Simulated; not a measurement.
Values for one crystal, relaxed and computed with DFT-r²SCAN with PAW potentials; other levels are named.

```yaml
volume_per_atom: 11.11 Å³
electronic_character: metallic (no gap)
Poisson's ratio: 0.22
hill_bulk_and_shear_moduli: 340 and 232 GPa
Elastic constants (relaxed ions, GPa): C11 = 750, C12 = 134, C44 = 192
debye_temperature_from_the_elastic_constants: 592 K
Gap with spin–orbit coupling: none (metallic)
```

Question: Pick the material that matches.
A. TaC, rock salt
B. ZrN, rock salt
C. VN, rock salt
D. Ti3SiC2, P6_3/mmc (Ti on 4f, Ti on 2a, Si on 2b, C on 4f)

Answer: A, TaC, rock salt

Space group Fm-3m (rock salt). The cell was relaxed with r²SCAN under the symmetry of its start. The run is not spin-polarised. As this level gives no gap, shear constants depend on the k-mesh and smearing (Fermi–Dirac, 0.1 eV here). Scalar-relativistic: spin–orbit coupling is off unless named, which matters more the heavier the elements.

Potentials: the earlier of the program's two PAW sets. The files were generated under PBE; for other functionals the program regenerates the frozen cores, and for LDA and PBEsol the local potential too.
